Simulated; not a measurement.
Consider the following.

CdTe:
```
CELL_PARAMETERS angstrom
      3.75153     2.20612     0.00000
     -3.75153     2.20612     0.00000
     -2.63560     0.00000     7.06789
ATOMIC_POSITIONS crystal
  Cd 0.50000 0.00000 0.00000
  Cd 0.00000 0.50000 0.50000
  Te 0.29976 0.29976 0.25000
  Te 0.70024 0.70024 0.75000
```

This is the PBE-relaxed structure.

All from DFT-PBE with PAW potentials, unless another level is named. Predict the electronic character.

metallic (no gap).

Give the formation energy from the elements (no fitted shifts).

-0.29 eV/atom.

Predict the density of states at the Fermi level.

0.21 states/eV per atom (mean over ±0.08 eV).

Space group C2/c. A made-up cell: these elements were put on the sites of a structure type; neither database checked (COD, Materials Project) lists it. It is not the phase usual at ambient conditions (space group No. 216). The PBE relaxation kept the symmetry of its start; its stability against distortions is not shown here. The references are the lowest solids computed at this level, not always the standard phases. Spin–orbit coupling is left out wherever it is not named.

Potentials: the later of the program's two PAW sets.
